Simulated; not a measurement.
Input:

Input:
```yaml
crystal:
  lattice:
    - [5.5015909068, 0.0, 0.0]
    - [0.0, 6.6245558095, 0.0]
    - [0.0, 0.0, 5.1769323848]
  atoms:
    - { symbol: Mg, position: [0.5845480964, 0.8767208952, 0.9998146466] }
    - { symbol: Mg, position: [0.4154519036, 0.1232791048, 0.4998146466] }
    - { symbol: Mg, position: [0.9154519036, 0.3767208952, 0.4998146466] }
    - { symbol: Mg, position: [0.0845480964, 0.6232791048, 0.9998146466] }
    - { symbol: Ge, position: [0.0735606919, 0.1258720539, 0.0073254409] }
    - { symbol: Ge, position: [0.9264393081, 0.8741279461, 0.5073254409] }
    - { symbol: Ge, position: [0.4264393081, 0.6258720539, 0.5073254409] }
    - { symbol: Ge, position: [0.5735606919, 0.3741279461, 0.0073254409] }
    - { symbol: N, position: [0.6001665678, 0.8562727224, 0.4055222957] }
    - { symbol: N, position: [0.3998334322, 0.1437272776, 0.9055222957] }
    - { symbol: N, position: [0.8998334322, 0.3562727224, 0.9055222957] }
    - { symbol: N, position: [0.1001665678, 0.6437272776, 0.4055222957] }
    - { symbol: N, position: [0.5596899161, 0.3931725046, 0.3673376167] }
    - { symbol: N, position: [0.4403100839, 0.6068274954, 0.8673376167] }
    - { symbol: N, position: [0.9403100839, 0.8931725046, 0.8673376167] }
    - { symbol: N, position: [0.0596899161, 0.1068274954, 0.3673376167] }
kpoints:
  mp_grid: { grid: [5, 4, 6] }
hamiltonian:
  xc: pbesol
  pseudopotentials: { kind: paw }
scf:
  occupations: { method: fixed }
dielectric: {}
```

Output (shortened):

```
Pseudopotential: Mg, paw, valence charge 10
Pseudopotential: Ge, paw, valence charge 14
Pseudopotential: N, paw, valence charge 5
Functional definition: PBEsol
Crystal: 16 atoms, lattice volume = 188.676 Å³
Basis set: ecut = 420 eV, 3705 PW (Γ), exchange–correlation on 80×96×72 points (8 copies of the dense FFT grid, shifted against one another)
Bands: 84, of which v1, the nominal top of the filled ones, is band 68 counted from 1 (67 counted from 0)
Symmetry: 4 space group operations
k-points: 62 of 120 (irreducible under 1 space group operation, time reversal used)
SCF iter   1: F=—  HF=-27700.805684 eV  |F-HF|=—  |Δ(HF+E_count)|=         —  Δρ=1.08e-2  dr2=2.23e-1  ethr=1.77e-3  ⟨swp⟩=5.0  Hψ=18279  notcnv=0  defer=840
preconditioner: auto → Resta (q_TF=auto, 2.583 Å⁻¹)
SCF iter   2: F=—  HF=-27700.738846 eV  |F-HF|=—  |Δ(HF+E_count)|=   6.68e-2  Δρ=1.62e-3  dr2=2.86e-3  ethr=1.64e-4  ⟨swp⟩=2.0  Hψ=7808  notcnv=0  defer=864
SCF iter   3: F=—  HF=-27700.738083 eV  |F-HF|=—  |Δ(HF+E_count)|=   7.63e-4  Δρ=7.92e-4  dr2=8.45e-4  ethr=2.10e-6  ⟨swp⟩=2.0  Hψ=8729  notcnv=0  defer=868
SCF iter   4: F=—  HF=-27700.738105 eV  |F-HF|=—  |Δ(HF+E_count)|=   2.26e-5  Δρ=2.37e-4  dr2=8.78e-5  ethr=6.21e-7  ⟨swp⟩=2.2  Hψ=8737  notcnv=0  defer=722
SCF iter   5: F=—  HF=-27700.738094 eV  |F-HF|=—  |Δ(HF+E_count)|=   1.10e-5  Δρ=5.76e-5  dr2=5.68e-6  ethr=6.46e-8  ⟨swp⟩=2.0  Hψ=7038  notcnv=0  defer=571
SCF iter   6: F=—  HF=-27700.738099 eV  |F-HF|=—  |Δ(HF+E_count)|=   4.62e-6  Δρ=2.07e-5  dr2=6.40e-7  ethr=4.18e-9  ⟨swp⟩=2.0  Hψ=7861  notcnv=0  defer=571
SCF iter   7: F=—  HF=-27700.738099 eV  |F-HF|=—  |Δ(HF+E_count)|=   4.98e-7  Δρ=1.39e-5  dr2=3.93e-7  ethr=4.70e-10  ⟨swp⟩=2.0  Hψ=6621  notcnv=0  defer=571
SCF iter   8: F=—  HF=-27700.738099 eV  |F-HF|=—  |Δ(HF+E_count)|=   6.62e-8  Δρ=2.13e-6  dr2=6.80e-9  ethr=2.89e-10  ⟨swp⟩=2.0  Hψ=6346  notcnv=0  defer=571
SCF iter  10: F=-27700.738099 eV  HF=-27700.738099 eV  |F-HF|=7.28e-12  |Δ(HF+E_count)|=  1.82e-10  Δρ=6.73e-8  dr2=8.13e-12  ethr=1.00e-12  ⟨swp⟩=9.2  Hψ=17599  notcnv=0
SCF 1 converged in 10 iterations: F = -27700.738099 eV  dr2 = 8.13e-12
NSCF: frozen V_eff on 4 k-points
DFPT response loops at Γ: preconditioner auto → Resta (q_TF=auto, 2.583 Å⁻¹)  ε∞=4.7 (no band partly filled) …
── the response to a field inside a basis, on 8×6×8 k-points: an SCF that follows is theirs, and a resumed run solves both again ──
Crystal: 16 atoms, lattice volume = 188.676 Å³
Bands: 69, of which v1, the nominal top of the filled ones, is band 68 counted from 1 (67 counted from 0)
k-points: 48 of 384 (time reversal used)
SCF iter   1: F=—  HF=-27700.506547 eV  |F-HF|=—  |Δ(HF+E_count)|=         —  Δρ=6.44e-4  dr2=1.46e-4  ethr=1.00e-1
preconditioner: auto → Resta (q_TF=auto, 2.583 Å⁻¹)
SCF iter   2: F=—  HF=-27700.506548 eV  |F-HF|=—  |Δ(HF+E_count)|=   8.69e-7  Δρ=3.33e-4  dr2=4.36e-5  ethr=1.07e-7
SCF iter   3: F=—  HF=-27700.506559 eV  |F-HF|=—  |Δ(HF+E_count)|=   1.12e-5  Δρ=9.11e-5  dr2=3.48e-6  ethr=3.20e-8
SCF iter   4: F=-27700.506560 eV  HF=-27700.506560 eV  |F-HF|=4.25e-8  |Δ(HF+E_count)|=   4.72e-7  Δρ=7.47e-6  dr2=7.91e-8  ethr=2.56e-9
SCF 1 converged in 4 iterations: F = -27700.506560 eV  dr2 = 7.91e-8
DFPT response loops at Γ: preconditioner auto → Resta (q_TF=auto, 2.583 Å⁻¹)  ε∞=4.4 (no band partly filled) …
SCF converged after 10 iterations
Free energy (F): -27700.738099 eV
Harris-Foulkes:  -27700.738099 eV  (|F-HF|=7.28e-12)
Internal energy: -27700.738099 eV  (E = F + TS)
E sigma→0 (E₀):  -27700.738099 eV
Fermi energy:    8.159833 eV
--- Per-component energies (eV) ---
  E_band       = -1707.071515
  E_kinetic    = 1805.124614
  E_local      = -16654.695737  (includes V_loc(G=0)·N_el)
  E_nonlocal   = 2449.240922
  E_hartree    = 6626.185802
  E_xc         = -895.564116
  E_vxc        = -1023.074558  (∫ρ·V_xc dr)
  E_paw        = -10035.693357  (= ΣΔE_a)
  E_vpaw       = -1536.040224  (= ΣTr[D̂ρ^β])
  E_aug_tail   = 0.001821  (compensation charges beyond the density's cutoff)
  E_ewald      = -10999.470033
  E_core_change = 4.131985  (= ΣΔE_core)
  E_smearing   =  0.000000  (= −TS)
  E_closure    = 0.000000  (closes the sum)
  Σ components = -27700.738099   (vs F -27700.738099, Δ=0.00e0)
  [band-id]    e_kinetic+e_local+e_nonlocal+2·e_hartree+e_vxc+e_vpaw+e_augmentation_tail = -1707.071557   (vs E_band -1707.071515, Δ=-4.24e-5)
--- Band table (eV; the first three rows and the last of 62) ---
  k-point 0: bands = ["-64.4208", "-64.4198", "-64.4197", "-64.4187", "-31.3946", "-31.3917", "-31.3885", "-31.3804", "-31.3799", "-31.3744", "-31.3692", "-31.3686", "-31.3583", "-31.3547", "-31.3534", "-31.3497", "-15.2937", "-15.2927", "-15.2816", …
  k-point 1: bands = ["-64.4207", "-64.4198", "-64.4197", "-64.4188", "-31.3944", "-31.3919", "-31.3880", "-31.3809", "-31.3794", "-31.3742", "-31.3703", "-31.3695", "-31.3575", "-31.3540", "-31.3535", "-31.3499", "-15.2917", "-15.2904", "-15.2821", …
  k-point 2: bands = ["-64.4205", "-64.4200", "-64.4195", "-64.4190", "-31.3939", "-31.3925", "-31.3866", "-31.3825", "-31.3780", "-31.3737", "-31.3729", "-31.3712", "-31.3559", "-31.3538", "-31.3525", "-31.3503", "-15.2893", "-15.2836", "-15.2815", …
  k-point 61: bands = ["-64.4204", "-64.4201", "-64.4194", "-64.4192", "-31.3914", "-31.3901", "-31.3874", "-31.3851", "-31.3788", "-31.3776", "-31.3710", "-31.3701", "-31.3554", "-31.3546", "-31.3514", "-31.3506", "-15.2937", "-15.2907", "-15.2803", …
--- Dielectric response (ions clamped): 3 representative field directions + reference, inside a basis on a mesh of 384 k-points (Σ response iterations 15) ---
  ε∞ (high-frequency dielectric tensor):
        5.135561     0.000000     0.000000
        0.000000     4.919692     0.000000
        0.000000     0.000000     5.117649
  Born effective charges Z* (e; rows j = field, columns β = displacement):
    site 0:
         1.86109   -0.14778    0.00672
         0.06132    1.95955   -0.07153
        -0.07832    0.10333    2.01792
    site 1:
         1.86109   -0.14778   -0.00672
         0.06132    1.95955    0.07153
         0.07832   -0.10333    2.01792
    site 2:
         1.86109    0.14778   -0.00672
        -0.06132    1.95955   -0.07153
         0.07832    0.10333    2.01792
    site 3:
         1.86109    0.14778    0.00672
        -0.06132    1.95955    0.07153
        -0.07832   -0.10333    2.01792
    site 4:
         3.17862   -0.41366   -0.08842
         0.29402    2.96810   -0.41755
         0.17813    0.36077    3.15735
    site 5:
         3.17862   -0.41366    0.08842
         0.29402    2.96810    0.41755
        -0.17813   -0.36077    3.15735
    site 6:
         3.17862    0.41366    0.08842
        -0.29402    2.96810   -0.41755
        -0.17813    0.36077    3.15735
    site 7:
         3.17862    0.41366   -0.08842
        -0.29402    2.96810    0.41755
         0.17813   -0.36077    3.15735
    site 8:
        -2.97968   -0.34781   -0.09683
        -0.47595   -2.44507    0.11002
        -0.02090    0.10235   -2.20784
    site 9:
        -2.97968   -0.34781    0.09683
        -0.47595   -2.44507   -0.11002
         0.02090   -0.10235   -2.20784
    site 10:
        -2.97968    0.34781    0.09683
         0.47595   -2.44507    0.11002
         0.02090    0.10235   -2.20784
    site 11:
        -2.97968    0.34781   -0.09683
         0.47595   -2.44507   -0.11002
        -0.02090   -0.10235   -2.20784
    site 12:
        -2.06003    0.04692    0.14632
         0.32044   -2.48258   -0.41633
         0.15864   -0.42971   -2.96743
    site 13:
        -2.06003    0.04692   -0.14632
         0.32044   -2.48258    0.41633
        -0.15864    0.42971   -2.96743
    site 14:
        -2.06003   -0.04692   -0.14632
        -0.32044   -2.48258   -0.41633
        -0.15864   -0.42971   -2.96743
    site 15:
        -2.06003   -0.04692    0.14632
        -0.32044   -2.48258    0.41633
         0.15864    0.42971   -2.96743
  Z* charge neutrality: 2.661e-2 e pre-enforcement
  solved inside a basis spanned on kpoints, on 8×6×8 k-points, taken by the longest dipole's decay: ε∞ is read to err by 2.4e-2, Z* by 9.3e-2 e (field_mesh …
```

Cost: very roughly 12 core-minutes on shared cores.

Space group Pna2_1. Symmetry was held in the PBEsol relaxation. Spin–orbit coupling is left out wherever it is not named.

Potentials: the later of the program's two PAW sets.

The program is a plane-wave DFT code.
